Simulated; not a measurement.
CeFeSi:
```
CeFeSi
1.0
    4.03151     0.00000     0.00000
    0.00000     4.03151     0.00000
    0.00000     0.00000     6.74565
Ce Fe Si
2 2 2
Direct
  0.00000   0.50000   0.30815
  0.50000   0.00000   0.69185
  0.00000   0.00000   0.00000
  0.50000   0.50000   0.00000
  0.00000   0.50000   0.82946
  0.50000   0.00000   0.17054
```
The run started spin-polarised and ended ferrimagnetic, with the final Ce moments (↑) antiparallel to those of Fe.

Relaxed with r²SCAN. Special points in fractions of this cell's reciprocal vectors: Γ (0.000, 0.000, 0.000); X (0.000, 0.500, 0.000); M (0.500, 0.500, 0.000); Z (0.000, 0.000, 0.500); R (0.000, 0.500, 0.500); A (0.500, 0.500, 0.500).

Question: List the band energies nearest the Fermi level at these points for r²SCAN (plane waves, PAW).

Answer: In eV from the Fermi level; about four levels below and three above (degenerate sets whole), none deeper than 8.9 eV; points with the same levels are listed once.

```tsv
k	below	above
Γ ↑	-0.40 -0.36 -0.24 -0.22	0.06 0.25 0.25
X ↑	-0.99 -0.99 -0.42 -0.42	0.04 0.04 0.51 0.51
M ↑	-0.61 -0.61 -0.38 -0.38	0.32 0.32 0.34 0.34
Z ↑	-0.41 -0.41 -0.36 -0.33 -0.07	0.29 0.36 0.36
R ↑	-0.11 -0.11 -0.01 -0.01	0.56 0.56 0.56 0.56
A ↑	-0.85 -0.85 -0.61 -0.61	0.33 0.33 0.50 0.50
Γ ↓	-0.72 -0.72 -0.60 -0.15 -0.04	0.37 0.61 0.71
X ↓	-1.16 -1.16 -0.49 -0.49	0.74 0.74 0.95 0.95
M ↓	-0.85 -0.85 -0.42 -0.42	0.77 0.77 1.01 1.01
Z ↓	-0.58 -0.58 -0.58 -0.44	0.61 0.81 0.81
R ↓	-1.45 -1.45 -0.97 -0.97	0.03 0.03 0.59 0.59
A ↓	-0.85 -0.85 -0.68 -0.68	0.95 0.95 0.96 0.96
```

Space group P4/nmm. The workflow started from a Materials Project entry (that database holds measured and hypothetical structures alike); the Crystallography Open Database copy checked does not list it. Its standing as an ambient phase is unchecked. The r²SCAN relaxation kept the symmetry of its start, which this spin order does not lower; its stability against distortions is not shown here. Spin order of the final state: ferrimagnetic, chosen from 2 collinear starts compared on coarse meshes (ties went to the first, and starts can fall back to one state), not a proven ground state. The 4f shell is in the valence, and the state reached may lie above the lowest one. Other orbital occupations within this spin state were not tried. No Hubbard U is applied. Scalar-relativistic: spin–orbit coupling is off unless named, which matters more the heavier the elements.

Potentials: the later of the program's two PAW sets.
